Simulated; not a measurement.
AgI:
```
CELL_PARAMETERS angstrom
      0.00000     3.28826     3.28826
      3.28826     0.00000     3.28826
      3.28826     3.28826     0.00000
ATOMIC_POSITIONS crystal
  Ag 0.75000 0.75000 0.75000
  I  0.00000 0.00000 0.00000
```

Cartesian axes are those of the cell as given.

Question: Give the proper piezoelectric stress tensor with relaxed ions from r²SCAN (plane waves, PAW).

Answer: In C/m², rows x, y, z, Voigt columns; mesh uncertainty up to 0.00.
```
0.00  0.00  0.00  0.19  0.00  0.00
0.00  0.00  0.00  0.00  0.19  0.00
0.00  0.00  0.00  0.00  0.00  0.19
```

The elastic tensor of the same run (GPa):

```
      1     2     3    4    5    6
-  ----  ----  ----  ---  ---  ---
1  32.6  27.4  27.4  0.0  0.0  0.0
2  27.4  32.6  27.4  0.0  0.0  0.0
3  27.4  27.4  32.6  0.0  0.0  0.0
4   0.0   0.0   0.0  7.7  0.0  0.0
5   0.0   0.0   0.0  0.0  7.7  0.0
6   0.0   0.0   0.0  0.0  0.0  7.7
```

Question: Convert to strain constants d = e·S.

Answer: In pC/N:
```
 0.0   0.0   0.0  25.2   0.0   0.0
 0.0   0.0   0.0   0.0  25.2   0.0
 0.0   0.0   0.0   0.0   0.0  25.2
```

Space group F-43m (zinc blende). Symmetry was held in the r²SCAN relaxation; phonons on a q-mesh show no instability. No spin polarisation was allowed. Scalar-relativistic: spin–orbit coupling is off unless named, which matters more the heavier the elements.

Potentials: the later of the program's two PAW sets.
